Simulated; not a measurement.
LiS: reading a single point

```
Li S
1.0
     3.47967    0.00000    0.00000
    -1.73984    3.01349    0.00000
     0.00000    0.00000    5.80685
Li S
2 2
Direct
  0.00000 0.00000 0.00000
  0.00000 0.00000 0.50000
  0.33333 0.66667 0.25000
  0.66667 0.33333 0.75000
```

The numbers come from plane-wave PAW DFT: PBE, no spin polarisation, 420 eV, 11×11×6 Γ-centred k points, fermi-dirac occupations (width 0.1 eV). Nothing was relaxed.

Task: Is the cell too large or too small?

Result: The pressure is 1.7 GPa (compression positive), so with the atoms held at these fractions the cell would first expand. The principal stresses 1.0, 1.0, 3.1 GPa differ, so its shape would change too.

Task: Is there a gap?

Result: It is a metal, with about 4.4 states/eV a cell as the mean within 0.25 eV of the Fermi level, mostly S p (98 %).

Task: What is the formation energy?

Result: -0.51 eV an atom against the elements' usual phases (free molecules for gases, crystals otherwise, with no correction for O₂ or N₂), so it is bound against them; other compounds may still compete. Relaxing would lower it.

Task: What do density and ELF say about some of the short contacts?

Result: Li–S at 2.48 Å: least valence density 0.11 e/Å³ and ELF 0.03 there. Li–Li at 2.90 Å: least valence density 0.07 e/Å³ and ELF 0.05 there. Both are smooth PAW fields, read partly inside the augmentation spheres.

Task: Which element gives electrons and which takes them?

Result: Bader charges in e: Li +0.86, S -0.86. In the mean Li gives up most and S takes most.

Origin: a known structure type with other elements, at an estimated volume, so it need not be a known compound. Caveats: many states at the Fermi level without spin polarisation, so a magnetic state may lie lower.

Timing: the run behind this (4 atoms in its input) took 24 s (wall time) on one thread (processor not recorded). The program was a development build.
